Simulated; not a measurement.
A starting guess for Y:

```
CELL_PARAMETERS angstrom
      3.65000     0.00000     0.00000
     -1.82500     3.16099     0.00000
      0.00000     0.00000     5.73415
ATOMIC_POSITIONS crystal
  Y  0.33333 0.66667 0.75000
  Y  0.66667 0.33333 0.25000
```

Task: What pressure does plane-wave PAW r²SCAN find here?

Result: 0.4 GPa.

Task: Cell and atoms are relaxed under the start's symmetry. What changes?

Result: The volume grows by 0.9 % and the energy changes by -2 meV/atom; space group P6_3/mmc. Structure at the end of this first relaxation, on a coarse k-mesh:
```
CELL_PARAMETERS angstrom
      3.68407     0.00000     0.00000
     -1.84204     3.19050     0.00000
      0.00000     0.00000     5.68090
ATOMIC_POSITIONS crystal
  Y  0.33333 0.66667 0.75000
  Y  0.66667 0.33333 0.25000
```

The r²SCAN relaxation kept the symmetry of its start. The run is not spin-polarised.

Potentials: the earlier of the program's two PAW sets. The files were generated under PBE; for other functionals the program regenerates the frozen cores, and for LDA and PBEsol the local potential too.
